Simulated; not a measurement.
Fields on a plane of C (space group P6/mmm)

```xyz
2
Lattice="2.4445 0.0000 0.0000 -1.2223 2.1170 0.0000 0.0000 0.0000 20.0853" Properties=species:S:1:pos:R:3 pbc="T T T"
C      1.2223     0.7057     0.0000
C      0.0000     1.4113     0.0000
```

The slice is a (0001) plane (indices of the conventional cell) through the point (0.333, 0.667, 0.000) (fractional), spanned by u = [110] and v = [1 -1 0] in vectors of this cell: u (2.44 Å) and v (4.23 Å, at 90° to u). It covers one period; positions are fractions (u, v).

Atoms on it: C at (0.00, 0.33); C at (0.50, 0.83); C at (0.00, 0.00); C at (0.50, 0.50).

The numbers are results of LDA (plane waves to 420 eV, PAW, scalar-relativistic), not measurements. k mesh 15×15×2. Near the nuclei the fields are pseudised (PAW); where an atom keeps semicore shells as valence, they peak there. C was relaxed with its symmetry unable to fall. The PAW data are the program's earlier set. This is graphene: a single flat layer of carbon, repeated every 20.09 Å along c with vacuum between the layers.

```
v \ u    0.00    0.08    0.17    0.25    0.33    0.42    0.50    0.58    0.67    0.75    0.83    0.92
-----  ------  ------  ------  ------  ------  ------  ------  ------  ------  ------  ------  ------
0.90        x       x       x  <-11.0       x       x       x       x       x  <-11.0       x       x
0.80     -7.9    -7.9   -10.2  <-11.0       x       x       x       x       x  <-11.0   -10.2    -7.9
0.70     -2.8    -3.2    -5.1    -8.9  <-11.0  <-11.0       x  <-11.0  <-11.0    -8.9    -5.1    -3.2
0.60     -3.5    -4.0    -6.3  <-11.0       x       x       x       x       x  <-11.0    -6.3    -4.0
0.50   <-11.0  <-11.0  <-11.0  <-11.0       x       x       x       x       x  <-11.0  <-11.0  <-11.0
0.40        x       x       x  <-11.0       x       x       x       x       x  <-11.0       x       x
0.30        x       x       x  <-11.0   -10.2    -7.9    -7.9    -7.9   -10.2  <-11.0       x       x
0.20        x  <-11.0  <-11.0    -8.9    -5.1    -3.2    -2.8    -3.2    -5.1    -8.9  <-11.0  <-11.0
0.10        x       x       x  <-11.0    -6.3    -4.0    -3.5    -4.0    -6.3  <-11.0       x       x
0.00        x       x       x  <-11.0  <-11.0  <-11.0  <-11.0  <-11.0  <-11.0  <-11.0       x       x
```

Values: electrostatic potential energy of an electron, from the cell's mean, in eV. Points within 0.6 Å of a nucleus are blanked (x), as the pseudised field means little there. Values under -11 eV are set to -11. The zero, the cell's mean, hangs on the PAW cores and on the thickness of the vacuum.

```
v \ u  0.00  0.17  0.33  0.50  0.67  0.83
-----  ----  ----  ----  ----  ----  ----
0.90    0.2   0.3   0.3   0.3   0.3   0.3
0.75   -0.5  -0.3   0.1   0.3   0.1  -0.3
0.60   -0.6  -0.3   0.1   0.3   0.1  -0.3
0.45    0.2   0.2   0.3   0.2   0.3   0.2
0.30    0.2   0.2  -0.1  -0.2  -0.1   0.2
0.15    0.3   0.1  -0.5  -0.8  -0.5   0.1
0.00    0.2   0.3   0.1  -0.1   0.1   0.3
```

Values: log₁₀ of the valence density in e/Å³. The scale is logarithmic, as a density can span decades between atoms and voids.

- Density on the C–C line (1.41 Å) at its midpoint = 2.07 e/Å³
- ELF maximum in the middle third of the C–C line = 0.94, at the midpoint (0.7 Å from C)
